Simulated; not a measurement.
MgCdS2:
```
CELL_PARAMETERS angstrom
      4.09389     0.00000     0.00000
     -2.04695     3.54541     0.00000
      0.00000     0.00000     6.62869
ATOMIC_POSITIONS crystal
  Cd 0.33333 0.66667 0.00693
  S  0.33333 0.66667 0.39130
  Mg 0.66667 0.33333 0.50068
  S  0.66667 0.33333 0.87109
```

Relaxed with r²SCAN. Special points in fractions of this cell's reciprocal vectors: Γ (0.000, 0.000, 0.000); M (0.500, 0.000, 0.000); K (0.333, 0.333, 0.000); A (0.000, 0.000, 0.500); L (0.500, 0.000, 0.500); H (0.333, 0.333, 0.500).

Q: List the band energies nearest the valence-band maximum at these points for r²SCAN in a plane-wave PAW code.

A: In eV from the valence-band maximum; about four levels below and three above (degenerate sets whole), none deeper than 8.9 eV; points with the same levels are listed once.

| k | below | above |
|---|---|---|
| Γ | -1.04 -1.04 -0.22 0.00 0.00 | 2.49 4.36 7.41 7.41 |
| M | -2.44 -1.74 -1.32 -0.70 | 4.46 5.03 5.52 |
| K | -2.74 -1.84 -1.72 -1.60 | 4.87 5.88 7.11 |
| A | -0.95 -0.95 -0.10 -0.10 | 3.79 4.70 6.74 |
| L | -1.45 -1.45 -1.06 -1.02 | 4.02 4.68 5.73 |
| H | -2.50 -2.19 -1.12 -0.87 | 4.89 5.83 6.13 |

Space group P3m1. The start of the workflow was typed in or built on a structure type; neither database checked (COD, Materials Project) lists it. Its standing as an ambient phase is unchecked. Symmetry was held in the r²SCAN relaxation; whether a distortion lowers the energy is not shown. The volume moved by 24 % from the start of the relaxation. Spin–orbit coupling is left out wherever it is not named.

Potentials: the earlier of the program's two PAW sets. The files were generated under PBE; for other functionals the program regenerates the frozen cores, and for LDA and PBEsol the local potential too.
